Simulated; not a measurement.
In PBEsol in a plane-wave PAW code, BaSi2 in the trigonal phase (P-3m1; Ba on 1a, Si on 2d) relaxes to a = 4.035 Å, c = 5.203 Å. Its formation energy from the elements is -0.44 eV/atom, with no fitted shifts.

Electronic character: metallic (no gap). Gap from PBEsol with spin–orbit coupling: none (metallic).

The bulk modulus is 55.7 GPa. Bader charges are Ba +1.02, Si -0.51 e.

The workflow started from a Materials Project entry (that database holds measured and hypothetical structures alike); the Crystallography Open Database copy checked does not list it. COD files the formula under space group No. 62, 191, so this cell is another polymorph or a model. Whether it is the stable phase at ambient conditions was not checked. The cell was relaxed with PBEsol under the symmetry of its start; whether a distortion lowers the energy is not shown. The references are the lowest solids computed at this level, not always the standard phases. Scalar-relativistic: spin–orbit coupling is off unless named, which matters more the heavier the elements.

Potentials: the later of the program's two PAW sets.
